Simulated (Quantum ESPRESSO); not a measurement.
Field gradients of BaAlSiH from the PAW reconstruction of the field gradient on a scalar-relativistic PBE ground state (a modified build of Quantum ESPRESSO, JTH datasets), 30 Ha, k-mesh 6×6×4 through Γ:

```xyz
4
Lattice="4.3776 0.0000 0.0000 -2.1888 3.7911 0.0000 0.0000 0.0000 5.1573" Properties=species:S:1:pos:R:3 pbc="T T T"
Ba     0.0000     0.0000     0.0144
Al     2.1888     1.2637     2.4105
Si     0.0000     2.5274     2.7998
H      2.1888     1.2637     0.6697
```
The cell was made here from a computed Materials Project entry: strained by -2 % along the unique axis and by +1 % across it, atoms relaxed (PBE without dispersion, pw.x of Quantum ESPRESSO, symmetry kept). The parent is BaAlSiH in P3m1; whether this form has been observed was not checked. Stability against distortions was not tested.

Vzz is the sum of three terms, each taken along its main axis: the smooth valence density, the ions (nucleus and frozen core) with the augmentation charges of all other spheres, and the all-electron minus smooth density in the atom's own sphere. The split hangs on the datasets.  Cores are frozen. Against all-electron runs on small test molecules, this scheme's |Vzz| missed by −7 % on Al, −6 % on Si, −3 to +1 % on H. Ba had no test against all-electron runs. Spin–orbit coupling is left out, a limit on Ba.

| site | smooth valence density | ions and other spheres | own sphere | Vzz (a.u.) |
|---|---|---|---|---|
| Ba (atom 1) | 0.031 | -0.027 | ___ | ___ |
| Al (atom 2) | -0.034 | 0.043 | ___ | ___ |
| Si (atom 3) | -0.013 | 0.009 | ___ | ___ |
| H (atom 4) | 0.086 | -0.039 | ___ | ___ |

Fill in the missing entries.


- Ba (atom 1), own sphere: 0.440
- Ba (atom 1), Vzz (a.u.): 0.444
- Al (atom 2), own sphere: 0.089
- Al (atom 2), Vzz (a.u.): 0.098
- Si (atom 3), own sphere: -0.183
- Si (atom 3), Vzz (a.u.): -0.187
- H (atom 4), own sphere: 0.000
- H (atom 4), Vzz (a.u.): 0.047
